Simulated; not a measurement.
The start is a generated cell, Ga built in the AFLOW prototype A_hR2_166_c (as in C). The cell and all atomic positions are relaxed at zero pressure with r2SCAN (plane waves to 500 eV, PAW, scalar-relativistic). The first steps use a coarse 12×12×12 k-mesh.

Starting cell:
```
Ga
1.0
    1.59037     0.91820     4.33596
   -1.59037     0.91820     4.33596
    0.00000    -1.83640     4.33596
Ga
2
Direct
  0.16667   0.16667   0.16667
  0.83333   0.83333   0.83333
```

Question: How large is the pressure on the unrelaxed cell, and of which sign?

Answer: +107 GPa (positive: the cell is compressed).

Question: Which atoms feel the largest initial force, and how large is it?

Answer: 0.02 eV/Å, on Ga1, Ga2 (atoms numbered as listed).

Question: How much energy is released per atom?

Answer: 4.67 eV/atom.

Question: How does the volume per atom move from start to end?

Answer: +0.3 %, from 19.00 to 19.06 Å³/atom.

Question: What band gap does the relaxed structure have at this level?

Answer: Zero (metallic).

Question: Give the final cell and atomic positions.

Answer: 
Space group R-3m, hexagonal axes (No. 166); a = b = 4.039 Å, c = 4.047 Å, α = β = 90.00°, γ = 120.00°

```
atom  site  symmetry       x       y       z
----  ----  --------  ------  ------  ------
Ga      3b       -3m  0.0000  0.0000  0.5000
```
(The calculation used a cell of 1 atom; values per cell refer to that cell.)

The space group stays R-3m (No. 166) (the run could not lower it); the end is AFLOW prototype A_hR1_166_a (A_i), with 1 atom in the primitive cell. Final values are on a 17×17×17 k-mesh of the relaxed cell. No spin polarisation in the result.

The run could not lose the symmetry of its start: the end is stationary, and may be a saddle point rather than a minimum.

The relaxed structure here is a generated cell of Ga: the first start was made by placing the elements on the sites of a structure type, and the end was not matched to a known phase here, so it may be hypothetical. Known forms of Ga include space group No. 64.
